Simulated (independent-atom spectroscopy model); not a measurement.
Model calculation of the refractive index n = 1 − δ + i β from Henke atomic scattering factors, independent atoms; the tables cover 30 eV to 30 keV.

The intended calculation: CeTh₃, density 11.18 g/cm³, photon energy 1253.6 eV.

Q: This was typed. What does the program do?

```yaml
formula: CeTh3
density: 11.18   # g/cm3
photon_energy: 12   # eV
```

A: It refuses the input: photon energy outside the tables. The typed 12 eV is below 30 eV. The sound input gives δ = 7.562e-04 and β = 4.473e-04.
